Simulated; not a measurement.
**Replacing K by Ba in K4ZnP2**

```
CELL_PARAMETERS angstrom
5.61954 0.00000 0.00000
-2.80977 4.86667 0.00000
0.00000 -3.24444 8.63204
ATOMIC_POSITIONS crystal
Zn 0.00000 0.00000 0.00000
P 0.08450 0.16900 0.25350
P 0.91550 0.83100 0.74650
K 0.38940 0.77880 0.16820
K 0.61060 0.22120 0.83180
K 0.20860 0.41720 0.62580
K 0.79140 0.58280 0.37420
```

Computed with plane-wave PAW DFT: r2SCAN, 500 eV cutoff, 6×6×6 Γ-centred mesh, fermi-dirac occupations of width 0.100 eV. Spin: none. Single points at fixed atoms.

Now every K is replaced by Ba on the same fractional sites, and the cell goes from 33.72 to 34.91 Å³ an atom (a = 5.685 Å, b = 5.685 Å, c = 9.328 Å, α = 107.74°, β = 90.00°, γ = 120.00°; 7×7×7 Γ-centred mesh, gaussian occupations of width 0.076 eV).

What changes?

The runs give:

```csv
quantity,K4ZnP2,Ba4ZnP2
gap on the mesh (eV),1.32,–
pressure (GPa),0.4,-0.2
formation energy (eV/atom),-0.527,-0.664
```

Mean Bader charges in e: K +0.76 becomes Ba +0.92; Zn +0.10 → -0.26, P -1.56 → -1.72. Ba is about as electronegative as K (Pauling 0.89 against 0.82) and has 1 outer electron more; its site ends 0.17 e more positive. K4ZnP2 is gapped on its mesh (1.32 eV), while Ba4ZnP2 shows no clear gap. At these unrelaxed cells the formation energy of Ba4ZnP2 is the lower, by 0.14 eV an atom.

Origins: K4ZnP2, a database entry at a slightly scaled volume; Ba4ZnP2, a known structure type with other elements put in, at an estimated volume. An invented cell need not be a known compound.

Caveats: atoms and cells are not relaxed; pressure is positive in compression; a dash marks a value that doesn't apply or isn't given.

Of two timed runs behind this (inputs of 7 atoms), the shorter needed 73 s of wall time and the longer 1.9 min, on one thread (processor not recorded). The program was a development build.
